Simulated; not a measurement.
## Mg in Fd-3m

Space group Fd-3m, origin choice 1 (No. 227); a = b = c = 6.8433 Å, α = β = γ = 90.00°

```json
[
 {"atom": "Mg", "site": "8a", "symmetry": "-43m", "x": "0.0000", "y": "0.0000", "z": "0.0000"}
]
```

The cell is strained by +3 % along [010]; perpendicular directions and fractional coordinates are kept.

Q: Give the symmetry of the changed crystal and its independent sites.

A: Tetragonal, point group 4/mmm (order 16, from 48), Pearson symbol tI4. Sites in one of the equivalent settings:

Space group I4₁/amd, origin choice 1 (No. 141); a = b = 4.839 Å, c = 7.049 Å, α = β = γ = 90.00°

| atom | site | symmetry | x | y | z |
|---|---|---|---|---|---|
| Mg | 4a | -4m2 | 0.0000 | 0.0000 | 0.0000 |

Cell and atoms are relaxed ones (r2SCAN, not spin-polarised, no dispersion term). This is a model phase: the elements were set into a structure type, and it need not exist. Analysis: spglib and pymatgen, 0.01 Å.
